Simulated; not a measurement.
CuI (zinc blende), relaxed and computed with several functionals (plane waves, PAW). Much of their spread follows the volume that each gives.

| functional | V (Å³/atom) | B₀ by P(V) fit (GPa) |
|---|---|---|
| r²SCAN | 27.28 | 43.8 |
| HSE06 | 28.29 | ? |
| LDA | 25.17 | 56.7 |
| PBE | 28.06 | 39.1 |

Q: Fit a straight line to ln B₀ against ln V and predict the withheld value.

A: Least squares on the 3 shown rows: ln B₀ = -3.37 × ln V + (14.911), with a scatter of 0.8 %. For HSE06 this gives 38.3. The run itself gave 36.9, a miss of 3.8 % of that. That is more than the scatter, but a line through three points leaves little to judge its scatter by, and the HSE06 volume lies just outside the fitted range, so the miss alone doesn't show that HSE06 departs from the trend.

All cells were relaxed under the symmetry of their starts (and spin orders); stability against distortions was not tested throughout. Named crystals with no word on spin ran without spin polarisation. Scalar-relativistic: spin–orbit coupling is off unless named, which matters more the heavier the elements.

Potentials: the earlier of the program's two PAW sets. The files were generated under PBE; for other functionals the program regenerates the frozen cores, and for LDA and PBEsol the local potential too.

The program is a plane-wave DFT code.
